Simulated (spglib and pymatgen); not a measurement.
A powder of LaBi is cubic.

Simulated powder pattern, Fe Kα, λ = 1.93735 Å (kinematic, ideal powder, no thermal factors, no anomalous dispersion; the 18 strongest lines at most, above 1 %, up to 2θ = 90°):

```
2θ (°)  I/Imax (%)
------  ----------
29.17          8.3
33.81          100
48.56           76
57.65          4.7
60.48           27
71.11           13
78.64          2.2
81.11           38
```

What lattice and cell parameters give these lines?

With 1/d² = (h² + k² + l²)/a², the values of sin²θ stand in the ratios 3 : 4 : 8 : 11 : 12 : 16 : 19 : 20. Centring F, a = b = c = 6.663 Å, α = β = γ = 90.00°. Lines: 29.17° (111), 33.81° (200), 48.56° (220), 57.65° (311), 60.48° (222), 71.11° (400), 78.64° (331), 81.11° (420). The structure behind the pattern has space group Fm-3m (No. 225); the lines alone need not fix it.

Coordinates from mp-22926 of the Materials Project (computed, not measured). Analysis: spglib and pymatgen, 0.01 Å.
